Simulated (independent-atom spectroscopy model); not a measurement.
# X-ray reflectivity of La / GaN

Calculated: specular X-ray reflectivity by Parratt recursion with Névot-Croce roughness and Henke factors; no beam divergence or background; θ is the grazing angle of incidence, not 2θ. Photon energy 17479.3 eV; layers from the top.

| layer | density (g/cm³) | thickness (nm) | roughness of its top (nm) |
| --- | --- | --- | --- |
| La | 6.04 | 4.89 | 0.91 |
| GaN | 6.15 | substrate | 0.2 |

```
θ (°)  log₁₀ R
  0.1    -0.04
 0.15    -0.13
  0.2    -1.57
 0.25    -2.30
  0.3    -2.70
 0.35    -2.95
  0.4    -3.20
 0.45    -3.51
  0.5    -3.91
 0.55    -4.43
  0.6    -5.18
 0.65    -6.02
  0.7    -5.67
 0.75    -5.49
  0.8    -5.53
 0.85    -5.71
  0.9    -5.98
 0.95    -6.28
    1    -6.51
 1.05    -6.61
  1.1    -6.65
 1.15    -6.70
  1.2    -6.77
 1.25    -6.87
  1.3    -6.97
 1.35    -7.06
  1.4    -7.15
 1.45    -7.24
  1.5    -7.32
 1.55    -7.40
  1.6    -7.48
 1.65    -7.56
  1.7    -7.64
 1.75    -7.72
  1.8    -7.80
 1.85    -7.88
  1.9    -7.96
 1.95    -8.03
    2    -8.11
 2.05    -8.19
```

The reflectivity stays below one half from 0.2° on. Away from its ends the grid shows 1 minimum deeper than 0.02 in log₁₀ R, and log₁₀ R is -8.2 at 2.05°.
